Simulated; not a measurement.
Consider the following.

RbHO:
```
RbHO
1.0
    4.14679     0.00000     0.00000
    0.00000     4.11889     0.00000
   -1.48405     0.00000     5.77033
Rb H O
2 2 2
Cartesian
  0.29264   1.02972   1.67273
  2.37010   3.08916   4.09760
  0.60088   1.02972   5.31990
  2.06186   3.08916   0.45043
  0.21126   1.02972   4.42720
  2.45148   3.08916   1.34313
```

This is the PBEsol-relaxed structure. x, y and z are the axes in which the lattice vectors are written.

### Question
All from PBEsol in a plane-wave PAW code, unless another level is named. Predict the Born charges (a third of the trace).

### Answer
Rb +1.19, H +0.24, O -1.43 e.

### Question
Give the Bader charges.

### Answer
Rb +0.82, H +0.49, O -1.31 e.

### Question
Give the electronic dielectric constant ε∞ (DFPT).

### Answer
2.55 (xx), 2.63 (yy), 2.50 (zz).

Space group P2_1/m. The first step of the workflow began from a Materials Project structure, measured or hypothetical; the Crystallography Open Database copy checked does not list it. Its standing as an ambient phase is unchecked. Symmetry was held in the PBEsol relaxation; its stability against distortions is not shown here. Spin–orbit coupling is left out wherever it is not named.

Potentials: the later of the program's two PAW sets.
